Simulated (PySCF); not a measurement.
What different calculations give for C8H6N2 (SMILES c1ccc2nccnc2c1)

**Molecular properties.** Dipole moment: 0.64 D (PBE/def2-SVP, PySCF) [1]. Dipole moment: 0.41 D (ωB97X/def2-SVP, PySCF) [1]. Highest occupied level: -5.52 eV (PBE/def2-SVP, PySCF) [1]. Highest occupied level: -9.26 eV (ωB97X/def2-SVP, PySCF) [1]. Mean static polarisability: 97.3 bohr³ (PBE/def2-SVP, PySCF) [1]. Mean static polarisability: 93.6 bohr³ (ωB97X/def2-SVP, PySCF) [1]. Orbital gap: 2.69 eV (PBE/def2-SVP, PySCF) [1]. Orbital gap: 9.23 eV (ωB97X/def2-SVP, PySCF) [1].

[1] gas phase, geometry B3LYP-D3(BJ)/def2-SVP.

Levels differ between rows, so values are not all on one footing.
